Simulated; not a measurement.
Consider the following.

VBiO4:
```yaml
crystal:
  lattice:
    - [3.75766, 2.61050, 0.00000]
    - [-3.75766, 2.61050, 0.00000]
    - [-2.88669, 0.00000, 4.24718]
  atoms:
    - { symbol: V, position: [0.36390, 0.36390, 0.00000] }
    - { symbol: Bi, position: [0.90677, 0.90677, 0.50000] }
    - { symbol: O, position: [0.05317, 0.32435, 0.65537] }
    - { symbol: O, position: [0.74340, 0.35844, 0.02828] }
    - { symbol: O, position: [0.35844, 0.74340, 0.97172] }
    - { symbol: O, position: [0.32435, 0.05317, 0.34463] }
```

This is the LDA-relaxed structure. Tensor components refer to the Cartesian frame of this cell.

Task: All from LDA (plane waves, PAW), unless another level is named. Predict the static dielectric constant ε0 (ions relaxed, cell fixed).

Result: 24.8 (xx), 11.1 (yy), 26.4 (zz).

Task: Next, the Born charges (a third of the trace)?

Result: V +4.05, Bi +5.04, O -2.34 to -2.21 e.

Space group C2. The workflow started from a Materials Project entry (that database holds measured and hypothetical structures alike); the Crystallography Open Database copy checked does not list it. It is not the phase usual at ambient conditions (monoclinic scheelite). Symmetry was held in the LDA relaxation; of distortions, only those at the zone centre were tested. The run is not spin-polarised. No Hubbard U is applied. Spin–orbit coupling is left out wherever it is not named.

Potentials: the later of the program's two PAW sets.
